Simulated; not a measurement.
A starting guess for NaH:

```
CELL_PARAMETERS angstrom
      0.00000     2.44000     2.44000
      2.44000     0.00000     2.44000
      2.44000     2.44000     0.00000
ATOMIC_POSITIONS crystal
  Na 0.00000 0.00000 0.00000
  H  0.50000 0.50000 0.50000
```

### Question
What pressure does PBE (plane waves, PAW) find here?

### Answer
-0.7 GPa.

### Question
Cell and atoms are relaxed under the start's symmetry. What changes?

### Answer
The volume shrinks by 2.9 % and the energy changes by -1 meV/atom; space group Fm-3m. Structure at the end of this first relaxation, on a coarse k-mesh:
```
CELL_PARAMETERS angstrom
      0.00000     2.41604     2.41604
      2.41604     0.00000     2.41604
      2.41604     2.41604     0.00000
ATOMIC_POSITIONS crystal
  Na 0.00000 0.00000 0.00000
  H  0.50000 0.50000 0.50000
```

The cell was relaxed with PBE under the symmetry of its start.

Potentials: the later of the program's two PAW sets.
